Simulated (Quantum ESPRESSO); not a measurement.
SnH8(NF3)2, space group P-3m1 (No. 164):

```
SnF6H8N2
1.0
    6.22358     0.00000     0.00000
   -3.11179     5.38977     0.00000
    0.00000     0.00000     4.93750
Sn H N F
1 8 2 6
Direct
  0.00000   0.00000   0.00000
  0.33333   0.66667   0.86243
  0.66667   0.33333   0.13757
  0.51271   0.75635   0.58034
  0.48729   0.24365   0.41966
  0.24365   0.75635   0.58034
  0.75635   0.24365   0.41966
  0.24365   0.48729   0.58034
  0.75635   0.51271   0.41966
  0.33333   0.66667   0.65428
  0.66667   0.33333   0.34572
  0.30598   0.15299   0.77076
  0.69402   0.84701   0.22924
  0.84701   0.15299   0.77076
  0.15299   0.84701   0.22924
  0.84701   0.69402   0.77076
  0.15299   0.30598   0.22924
```
The cell was made here from a computed Materials Project entry: strained by +2 % along the unique axis and by -1 % across it, atoms relaxed (PBE without dispersion, pw.x of a modified build of Quantum ESPRESSO, symmetry kept). The parent is SnH8(NF3)2 in P-3m1; whether this form has been observed was not checked. Stability against distortions was not tested.

```
site  Wyckoff letter  site symmetry
----  --------------  -------------
Sn                 a            -3m
H1                 d             3m
H2                 i              m
N                  d             3m
F                  i              m
```

Cores are frozen. Against all-electron runs on small test molecules, this scheme's |Vzz| missed by −3 to +1 % on H, under 1 % on N, −6 to +4 % (−29 % in KF) on F. Sn had no test against all-electron runs. Spin–orbit coupling is left out, a limit on Sn.

Q: Where does symmetry force the field gradient to vanish or to be axial, and what does a PBE PAW density (pw.x of Quantum ESPRESSO, JTH datasets) with the all-electron reconstruction of Petrilli and co-workers give?

A: 
| site | by symmetry | Vzz (a.u.) | η_Q |
|---|---|---|---|
| Sn | axial, η = 0 (an axis of order 3 or more) | 0.089 | 0.00 |
| H1 | axial, η = 0 (an axis of order 3 or more) | 0.321 | 0.00 |
| H2 | η is free | 0.297 | 0.02 |
| N | axial, η = 0 (an axis of order 3 or more) | 0.056 | 0.00 |
| F | η is free | 1.241 | 0.03 |
